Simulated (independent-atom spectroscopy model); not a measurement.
# X-ray fluorescence of LiAlVO₄

Material: LiAlVO₄, density 3.534 g/cm³ (from a DFT-relaxed cell). Calculated with the Sherman equation for a thick sample under monochromatic light: primary fluorescence only, ideal detector. Only a fixed set of main lines is modelled (Kα, Kβ; from Sc Lℓ, Lη, Lα, Lβ1-4,6,15, Lγ1-3; from Gd Mα and Mβ, which are rough), and Siegbahn partners within 80 eV are merged at their weighted mean. Lines under 1 keV or 0.3 % are left out.

Input settings:

```yaml
task: "xrf"
elements: ["Li", "Al", "V", "O"]
counts: [1, 1, 1, 4]
density: 3.534   # g/cm^3
photon_energy: 59.54   # keV
incidence_angle: 30   # deg
take_off_angle: 60   # deg
```

Conditions: 59.54 keV photons, incidence 30°, take-off 60° from the surface.

```
energy (keV)  assignment  relative intensity  depth (μm)
       4.950     V Kα1,2               100.0          27
       5.427     V Kβ1,3                17.1          35
```

The depth is the 1/e sampling depth of each line in this geometry.

No peak is listed for Li, Al, O: its lines are not excited, lie outside the range or fall under the cut.
